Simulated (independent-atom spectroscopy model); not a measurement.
## Angle-resolved photoemission from 3.1 nm ZrN on GaAs

Model calculation of the angle-resolved photoelectron peak ratio of a uniform film on a substrate, with effective attenuation lengths from TPP-2M inelastic mean free paths (nominal band gaps) corrected for elastic scattering by the single-scattering albedo, Dirac-Hartree-Slater cross sections, magic-angle geometry in the dipole approximation. Angles are from the surface normal. Film ZrN (6.76 g/cm³) on GaAs (5.32 g/cm³), photon energy 5414.7 eV, peaks Zr 2p3/2 (film) and As 2p3/2 (substrate).

Attenuation lengths: 4.06 nm for the film peak in the film, 5.06 nm for the substrate peak in the film and 6.23 nm in the substrate.

The ratio is R = R∞·[1 − exp(−d/(L_f cos θ))]/exp(−d/(L_s cos θ)), with L_f and L_s the first two lengths and R∞ = 2.714 the ratio of the bulk signals, which holds the third.

```csv
emission angle (°),film/substrate ratio
0,2.67
10,2.73
20,2.90
30,3.22
40,3.81
45,4.26
50,4.89
55,5.81
```
